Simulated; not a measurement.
Relaxed-ion elastic tensor of Ta₂N in space group P-31m (No. 162; Ta on 6k, N on 2d, N on 1a) in GPa (Voigt order), PBEsol in a plane-wave PAW code; density 15.89 g/cm³, 13.10 Å³ per atom.

|  | 1 | 2 | 3 | 4 | 5 | 6 |
|---|---|---|---|---|---|---|
| 1 | 501 | 187 | 213 | 0.0 | 30.8 | 0.0 |
| 2 | 187 | 501 | 213 | 0.0 | -30.8 | 0.0 |
| 3 | 213 | 213 | 503 | 0.0 | 0.0 | 0.0 |
| 4 | 0.0 | 0.0 | 0.0 | 177 | 0.0 | -30.8 |
| 5 | 30.8 | -30.8 | 0.0 | 0.0 | 177 | 0.0 |
| 6 | 0.0 | 0.0 | 0.0 | -30.8 | 0.0 | 157 |

Question: Is the crystal mechanically stable?

Answer: Yes: the smallest eigenvalue of C is 135 GPa.

Question: Work out the Voigt, Reuss and Hill averages.

Answer: K_V = 304, K_R = 303, K_H = 303; G_V = 162, G_R = 156, G_H = 159 GPa.

Question: Give Young's modulus, Poisson's ratio, Pugh's ratio and the universal anisotropy index.

Answer: E = 9KG/(3K + G) = 406 GPa; ν = 0.28; K/G = 1.91 (ductile by the Pugh limit of 1.75); A_U = 5G_V/G_R + K_V/K_R − 6 = 0.18.

Question: Estimate the sound speeds and the Debye temperature.

Answer: v_l = √((K + 4G/3)/ρ) = 5700 m/s, v_t = √(G/ρ) = 3160 m/s, mean 3520 m/s; Θ = (h/k)(3n/4πV)^(1/3) v_m = 445 K.

Question: Solve the Christoffel equation for the three sound speeds along x, y, z.

Answer: Eigenvalues of C_ijkl n_j n_l equal ρv². In km/s, slowest first: x 3.14, 3.31, 5.63; y 2.91, 3.54, 5.61; z 3.34, 3.34, 5.63.

Question: How much does each axis shrink under pressure?

Answer: Linear compressibilities β_i = Σ_j S_ij (j = 1 to 3): x 1.1, y 1.1, z 1.0 per TPa.

The first step of the workflow began from a Materials Project structure, measured or hypothetical; the Crystallography Open Database copy checked does not list it. Its standing as an ambient phase is unchecked. Symmetry was held in the PBEsol relaxation; whether a distortion lowers the energy is not shown. The run is not spin-polarised. As this level gives no gap, shear constants depend on the k-mesh and smearing (Fermi–Dirac, 0.1 eV here). Spin–orbit coupling is left out wherever it is not named.

Potentials: the earlier of the program's two PAW sets. The files were generated under PBE; for other functionals the program regenerates the frozen cores, and for LDA and PBEsol the local potential too.
